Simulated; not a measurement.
Bi2Pd:
```xyz
3
Lattice="3.2625 0.0000 0.0000 0.0000 3.2625 0.0000 0.0000 0.0000 34.0000" Properties=species:S:1:pos:R:3 pbc="T T F"
Pd     0.0000     0.0000    17.0000
Bi     1.6313     1.6313    15.1501
Bi     1.6313     1.6313    18.8499
```
The layer is periodic in x and y and isolated along z.

In-plane strain on the r²SCAN+D4-relaxed layer, atoms relaxed; the unnamed program at the r²SCAN+D4 level (PAW). Strained cells hold three atoms and keep the symmetry that the strain leaves (P4/mmm when x and y are strained equally, Pmmm when only x is), so buckling under compression is not allowed; words on stability below refer to the unstrained layer.

```
strain x / y (%)  ΔE (meV/atom)  tension xx (N/m)  tension yy (N/m)  thickness (Å)  work function (eV)
----------------  -------------  ----------------  ----------------  -------------  ------------------
-2 / -2              (withheld)        (withheld)        (withheld)     (withheld)          (withheld)
-1 / 0                      0.6             -0.67             -0.22           3.73                3.56
0 / 0                       0.0              0.00              0.00           3.70                3.57
1 / 0                (withheld)        (withheld)        (withheld)     (withheld)          (withheld)
2 / 2                       5.0              1.15              1.15           3.57                3.67
4 / 4                      20.6              2.19              2.19           3.46                3.77
```

Problem. Complete the blanks.

Solution. 
- -2 / -2, ΔE (meV/atom): 7.7
- -2 / -2, tension xx (N/m): -1.97
- -2 / -2, tension yy (N/m): -1.97
- -2 / -2, thickness (Å): 3.81
- -2 / -2, work function (eV): 3.54
- 1 / 0, ΔE (meV/atom): 0.3
- 1 / 0, tension xx (N/m): 0.30
- 1 / 0, tension yy (N/m): 0.25
- 1 / 0, thickness (Å): 3.67
- 1 / 0, work function (eV): 3.60

Space group P4/mmm. The layer was cut from a bulk crystal (Materials Project mp-570197); whether it exists free-standing was not checked. The cell was relaxed with r²SCAN+D4 under the symmetry of its start; whether a distortion lowers the energy is not shown. No spin polarisation was allowed. The pairwise dispersion correction was not fitted to metals. Scalar-relativistic: spin–orbit coupling is off unless named, which matters more the heavier the elements.

Potentials: the later of the program's two PAW sets.
